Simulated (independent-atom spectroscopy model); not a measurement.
**Photoelectron survey of NbCrP**

Material: NbCrP, density 7.079 g/cm³ (from a DFT-relaxed cell). Simulated without chemical shifts from Dirac-Slater cross sections, dipole angular factors and TPP-2M paths; analyser transmission is flat. The TPP-2M gap parameter is set to 0, which shortens the paths if the solid is an insulator. The tabulated P 2p energy lies about 5 eV above that of elemental phosphorus, near the values of phosphates. Listed are full shells bound by more than 14 eV, with kinetic energy above 150 eV and area above 1 % of the strongest (a doublet is listed only if both partners pass the cuts on binding and kinetic energy, and then whole if its stronger partner passes 1 %); Auger lines and the 2s levels of N, O and F are left out, and shallow levels are bands in real solids.

Conditions: photon energy 1486.7 eV, 54.7° between source and analyser.

```
binding energy (eV)  assignment  relative intensity
               16.2        P 3s                 2.1
               30.8    Nb 4p3/2                14.3
               32.6    Nb 4p1/2                 7.4
               42.2       Cr 3p                21.7
               56.4       Nb 4s                 7.4
               74.1       Cr 3s                10.9
              135.3     P 2p3/2                14.0
              136.2     P 2p1/2                 7.1
              189.3        P 2s                20.4
              202.3    Nb 3d5/2                81.6
              205.0    Nb 3d3/2                56.1
              360.6    Nb 3p3/2                85.8
              376.1    Nb 3p1/2                43.5
              466.6       Nb 3s                32.4
              574.1    Cr 2p3/2               100.0
              583.8    Cr 2p1/2                51.4
              696.0       Cr 2s                47.2
```
